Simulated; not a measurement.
CdH₂O₂ in space group P-3m1 (No. 164; Cd on 1a, H on 2d, O on 2d) at seven volumes, the unnamed program at the r²SCAN+D4 level (PAW), shape and atoms relaxed at each. One row is withheld.

```
V (Å³/atom)  P (GPa)  gap on the k-mesh (eV)
-----------  -------  ----------------------
8.910              ?                       ?
9.204           3.74                    2.36
9.498           1.64                    2.34
9.792           0.01                    2.32
10.085         -1.23                    2.30
10.379         -2.12                    2.29
10.673         -2.74                    2.29
```

### Question
Fit the shown pressures and predict the withheld one.

### Answer
P = (3/2)B₀(x^(7/2) − x^(5/2))[1 + (3/4)(B′ − 4)(x − 1)] with x = (V₀/V)^(2/3). Least squares on the six rows gives V₀ = 9.792 Å³/atom, B₀ = 46.8 GPa, B′ = 8.51. At V = 8.910, x = 1.0649 and P = 6.51 GPa. The run itself gave 6.35 GPa.

### Question
Do the same for the gap.

### Answer
A parabola in y = ln(V/V₀) gives E_g = 2.32 + (-0.6)y + (3)y² eV; at y = -0.0944 that is 2.39 eV. The run gave 2.38 eV.

The first step of the workflow began from a Materials Project structure, measured or hypothetical; the Crystallography Open Database copy checked does not list it. Its standing as an ambient phase is unchecked. The r²SCAN+D4 relaxation kept the symmetry of its start; whether a distortion lowers the energy is not shown. Scalar-relativistic: spin–orbit coupling is off unless named, which matters more the heavier the elements.

Potentials: the later of the program's two PAW sets.
